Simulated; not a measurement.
Q: Name crystals whose computed values (PBEsol in a plane-wave PAW code) fall in these windows: highest Γ mode, no LO–TO term (cm⁻¹) 530 to 680; G_Hill (GPa) 49 to 65.

A: 

| crystal | highest Γ mode, no LO–TO term (cm⁻¹) | G_Hill (GPa) |
|---|---|---|
| ScTi3C, anti-perovskite | 579 | 60.3 |
| MgIn2O4, spinel | 578 | 59.3 |
| ZnInGaO4, R3m (Pearson symbol hR7) | 625 | 59.5 |
| CdGaNO, P3m1 (Ga on 1b, Cd on 1c, O on 1b, N on 1c) | 612 | 53.9 |
| MgO, P6_3/mmc (Mg on 2c, O on 2d) | 532 | 62.3 |
Others may fit too.

Built on a structure type that need not be the filed one of that space group: MgIn2O4, spinel. Typed or built starts, not in the databases checked: ScTi3C, anti-perovskite; CdGaNO, P3m1 (Ga on 1b, Cd on 1c, O on 1b, N on 1c). Not the usual ambient phase: MgO, P6_3/mmc (Mg on 2c, O on 2d). Idealised cation order: MgIn2O4 ran as a normal spinel (Mg on the tetrahedral sites, In on the octahedral ones), while the real crystal is largely inverse; ZnInGaO4 ran with Zn and Ga on separate sites, while the real crystal mixes them. All cells were relaxed under the symmetry of their starts (and spin orders); stability against distortions was not tested throughout. Named crystals with no word on spin ran without spin polarisation. Scalar-relativistic: spin–orbit coupling is off unless named, which matters more the heavier the elements.

Potentials: the earlier of the program's two PAW sets. The files were generated under PBE; for other functionals the program regenerates the frozen cores, and for LDA and PBEsol the local potential too.
